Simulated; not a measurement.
TePt in space group Cmcm (No. 63; Te on 4c, Pt on 4c), plane-wave PAW PBE, all energies at zero smearing, with the estimated change up to a 700 eV cutoff added, with one set of potentials and settings (totals compare only within such a set). Cell of 4 atoms (2 Te, 2 Pt): -39006.423 eV.

```tsv
element	reference phase	E (eV/atom)
Te	P3_221, 3 atoms in the cell	-6979.9590
Pt	Fm-3m, 1 atoms in the cell	-12523.0127
```

Formation energy per atom, worked out: (-39006.423 − 2×(-6979.9590) − 2×(-12523.0127))/4 = -0.120 eV/atom (-12 kJ per mol of atoms), at 0 K, without zero-point energy or fitted corrections.

The start of the workflow was typed in or built on a structure type; neither database checked (COD, Materials Project) lists it. COD files the formula under space group No. 166, 194. Its standing as an ambient phase is unchecked. The cell was relaxed with PBE under the symmetry of its start; whether a distortion lowers the energy is not shown. The run is not spin-polarised. The references are the lowest solids computed at this level, not always the standard phases. Scalar-relativistic: spin–orbit coupling is off unless named, which matters more the heavier the elements.

Potentials: the later of the program's two PAW sets.
